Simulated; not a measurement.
Simulated powder pattern, Ag Kα, λ = 0.560885 Å (kinematic, ideal powder, no thermal factors, no anomalous dispersion; the 30 strongest lines at most, above 1 %, up to 2θ = 30°):

```tsv
2θ (°)	d (Å)	I/Imax (%)
10.37	3.104	12
10.80	2.979	23
15.00	2.149	100
15.30	2.106	47
18.52	1.743	12
20.82	1.552	10
21.71	1.489	18
23.51	1.376	6.2
24.11	1.343	5.8
24.30	1.332	5.6
25.94	1.249	21
26.49	1.224	39
```

The pattern belongs to a structure relaxed with plane-wave PAW PBEsol.

**Question.** Which of these materials gives this?
(A) IrW, L1₀ or tetragonal B2
(B) GaIr, nearly CsCl type
(C) GaAs, zinc blende
(D) GaN, CsCl type

**Answer.** B, GaIr, nearly CsCl type

**Question.** Give the lattice parameters.

**Answer.** a = 2.979 Å, c = 3.104 Å.

Space group P4/mmm (nearly CsCl type). A made-up cell: these elements were put on the sites of a structure type; the Crystallography Open Database files this formula in space group No. 221, but the cells were not matched. Its standing as an ambient phase is unchecked. The cell lies within 0.15 Å of space group Pm-3m (CsCl type), but the stress is nearly zero at these unequal axes, so the tetragonal distortion is a result of this calculation and not a relaxation stopped early. The PBEsol relaxation kept the symmetry of its start; of distortions, only those at the zone centre were tested. No spin polarisation was allowed. Axis ratios of metals converge slowly with the k-mesh, so a and c are less sure than the volume. Scalar-relativistic: spin–orbit coupling is off unless named, which matters more the heavier the elements.

Potentials: the earlier of the program's two PAW sets. The files were generated under PBE; for other functionals the program regenerates the frozen cores, and for LDA and PBEsol the local potential too.
